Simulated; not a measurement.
W2CF2:
```
CELL_PARAMETERS angstrom
      2.85208     0.00000     0.00000
     -1.42604     2.46997     0.00000
      0.00000     0.00000    38.00000
ATOMIC_POSITIONS crystal
  F  0.33333 0.66667 0.42199
  W  0.66667 0.33333 0.46356
  C  0.00000 0.00000 0.50000
  W  0.33333 0.66667 0.53644
  F  0.66667 0.33333 0.57801
```
Free-standing layer in the xy plane with vacuum along z and no interaction between images.

Relaxed with PBE.

Question: All from DFT-PBE with PAW potentials, unless another level is named. Give the electronic character.

Answer: metallic.

Question: Next, the gap with spin–orbit coupling?

Answer: none.

Question: Predict the work function.

Answer: 5.67 eV.

Space group P-3m1 (M2XT2 MXene (fcc sites)-type). The layer was typed in or built on a layer type; whether it exists free-standing was not checked. Symmetry was held in the PBE relaxation. At this level the flat layer is dynamically unstable (imaginary phonons). No spin polarisation was allowed. No Hubbard U is applied. Scalar-relativistic: spin–orbit coupling is off unless named, which matters more the heavier the elements.

Potentials: the later of the program's two PAW sets.
